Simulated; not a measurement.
Te₃As₂ in space group R-3m (No. 166; As on 6c, Te on 3a, Te on 6c), the unnamed program at the PBE level (PAW), all energies at zero smearing, with the estimated change up to a 700 eV cutoff added, with one set of potentials and settings (totals compare only within such a set). Cell of 5 atoms (2 As, 3 Te): -30652.169 eV.

```csv
element,reference phase,E (eV/atom)
As,"R-3m, 2 atoms in the cell",-4856.1377
Te,"P3_221, 3 atoms in the cell",-6979.9590
```

Formation energy per atom, worked out: (-30652.169 − 2×(-4856.1377) − 3×(-6979.9590))/5 = -0.003 eV/atom (0 kJ per mol of atoms), at 0 K, without zero-point energy or fitted corrections.

A made-up cell: these elements were put on the sites of a structure type; neither database checked (COD, Materials Project) lists it. COD files the formula under space group No. 12, so this cell is another polymorph or a model. Whether it is the stable phase at ambient conditions was not checked. Symmetry was held in the PBE relaxation; its stability against distortions is not shown here. The references are the lowest solids computed at this level, not always the standard phases. Spin–orbit coupling is left out wherever it is not named.

Potentials: the later of the program's two PAW sets.
